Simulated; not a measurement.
AlBN$_{2}$:
```cif
data_AlBN2
_chemical_formula_sum 'B1 N2 Al1'
_space_group_name_H-M_alt 'P 1'
_space_group_IT_number 1
_cell_length_a 2.84984
_cell_length_b 2.84984
_cell_length_c 4.66471
_cell_angle_alpha 90.000
_cell_angle_beta 90.000
_cell_angle_gamma 120.000
loop_
_space_group_symop_operation_xyz
  'x, y, z'
loop_
_atom_site_label
_atom_site_type_symbol
_atom_site_fract_x
_atom_site_fract_y
_atom_site_fract_z
_atom_site_occupancy
B1 B 0.33333 0.66667 0.01908 1
N1 N 0.33333 0.66667 0.34420 1
Al1 Al 0.66667 0.33333 0.50070 1
N2 N 0.66667 0.33333 0.90602 1
```

Relaxed with PBEsol.

Task: Give the optical modes at the zone centre with their infrared activity from DFPT, PBEsol in a plane-wave PAW code.

Result: Transverse frequencies, without the LO–TO term; a row sums one degenerate level.

| ω (cm⁻¹) | degeneracy | IR ((D/Å)²/amu) | activity | symmetry |
|---|---|---|---|---|
| 301 | 2 | 4.16 | IR | E |
| 549 | 2 | 30.64 | IR | E |
| 668 | 1 | 14.47 | IR | A1 |
| 813 | 2 | 32.84 | IR | E |
| 869 | 1 | 0.00 | IR-inactive | A1 |
| 1017 | 1 | 23.19 | IR | A1 |

Task: How high does the top mode go among those that the LO–TO term moves?

Result: 991 cm⁻¹ for q along x, 991 cm⁻¹ for q along y, 1188 cm⁻¹ for q along z.

Space group P3m1. The start of the workflow was typed in or built on a structure type; neither database checked (COD, Materials Project) lists it. Whether it is the stable phase at ambient conditions was not checked. The PBEsol relaxation kept the symmetry of its start; whether a distortion lowers the energy is not shown.

Potentials: the earlier of the program's two PAW sets. The files were generated under PBE; for other functionals the program regenerates the frozen cores, and for LDA and PBEsol the local potential too.
